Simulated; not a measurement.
## Two states of FeSb

```xyz
4
Lattice="5.5716 2.7858 2.7858 2.7858 5.5716 2.7858 2.7858 2.7858 5.5716" Properties=species:S:1:pos:R:3 pbc="T T T"
Fe    0.0000    0.0000    0.0000
Fe    5.5716    5.5716    5.5716
Sb    2.7858    2.7858    2.7858
Sb    8.3573    8.3573    8.3573
```

Level: LDA; 420 eV; 6×6×6 Γ-centred mesh; fermi-dirac occupations (width 0.0509 eV); the program, fixed geometry.

State A: Fe1 up, Fe2 up (collinear spin). State B: Fe1 up, Fe2 down (collinear spin).

**Question.** Compare the two self-consistent states.

**Answer.** State A is lower by 29.7 meV an atom at zero smearing; in free energy at this smearing B lies +32.3 meV an atom from A.

```json
{"state": "A", "free energy (meV/atom)": "0.0", "largest moment in a small sphere (μB)": "2.68", "net moment (μB/cell)": "5.37", "gap on mesh (eV)": "metal", "pressure (GPa)": "-13.2", "largest force (eV/Å)": "0.00"}
{"state": "B", "free energy (meV/atom)": "32.3", "largest moment in a small sphere (μB)": "2.66", "net moment (μB/cell)": "0.00", "gap on mesh (eV)": "metal", "pressure (GPa)": "-12.4", "largest force (eV/Å)": "0.00"}
```

Origin: a known structure type with other elements, at an estimated volume, so it need not be a known compound. Caveats: the k mesh is coarse if the cell is a metal; atoms or cell far from equilibrium.

Time and hardware: of two timed runs behind this (inputs of 4 atoms), the shorter took 45 s of wall time and the longer 64 s, on one thread of Arm Neoverse V1. Launch command: `dft run input.yaml --threads 1 --pin off --max-ram 2560MiB --backend cpu --events-out ev --progress --plain --runs-dir out`. The hosts were shared, and the program was a development build.
